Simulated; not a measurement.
# Relaxing a structure of ZnCu

The start is a generated cell, ZnCu placed in the AFLOW prototype AB_oI4_44_a_b (as in GaAs). The cell and all atomic positions are relaxed at zero pressure with PBE (plane waves to 420 eV, PAW, scalar-relativistic). First-step values are on the input's coarse k-mesh.

Input (later rounds restart from its end on a renewed k-mesh):
Input:
```yaml
crystal:
  lattice:
    - [-2.2436221, 2.3045137, 1.2342264]
    - [2.2436221, -2.3045137, 1.2342264]
    - [2.2436221, 2.3045137, -1.2342264]
  atoms:
    - { symbol: Cu, position: [0, 0, 0] }
    - { symbol: Zn, position: [0.575, 0.075, 0.5] }
basis: { ecutwfc: 420, ecutrho_ratio: 4, xc_grid: 2, fft_grid_basis: typed }
kpoints: { mp_grid: { grid: [15, 15, 15] } }
hamiltonian:
  xc: pbe
  dispersion: none
  pseudopotentials: { kind: paw }
scf: { occupations: { method: fermi_dirac, width: 0.05 } }
relax: { f_tol: 0.01, max_steps: 100, cell: { stress_tol: 0.02 } }
output: { forces: true, stress: true }
```

- Initial pressure = +13.8 GPa (positive: the cell is compressed)
- Largest initial force = 0.05 eV/Å, on Cu1, Zn2 (atoms numbered as listed)
- Outcome = The space group goes from Imm2 (No. 44) to Immm (No. 71), with 2 atoms in the primitive cell
- Energy released = 0.12 eV/atom
- Volume change = +13.2 %, from 12.76 to 14.45 Å³/atom
- Shortest distances (start → end) = The closest pairs of elements (up to four, under 3.6 Å), start → end: Cu–Zn 2.31 → 2.53 Å; Cu–Cu 2.47 → 2.57 Å; Zn–Zn 2.47 → 2.57 Å
- Band gap at the end = zero (metallic)
- Optimiser moves = 15

It ends as:

Space group Immm (No. 71); a = 2.571 Å, b = 4.364 Å, c = 5.152 Å, α = β = γ = 90.00°

| atom | site | symmetry | x | y | z |
|---|---|---|---|---|---|
| Cu | 2a | mmm | 0.0000 | 0.0000 | 0.0000 |
| Zn | 2c | mmm | 0.0000 | 0.0000 | 0.5000 |
(The calculation used a cell of 2 atoms; values per cell refer to that cell.)

Final values are on a 21×21×21 k-mesh of the relaxed cell. No spin polarisation in the result.

The run could not lower the symmetry of its start; a shaken copy of this end point relaxes with PBE to I4₁/amd (No. 141), 0.21 eV/atom lower.

The relaxed structure here is a generated cell of ZnCu: the first start was made by placing the elements on the sites of a structure type, and the end was not matched to a known phase here, so it may be hypothetical. Known forms of ZnCu include space group No. 221.
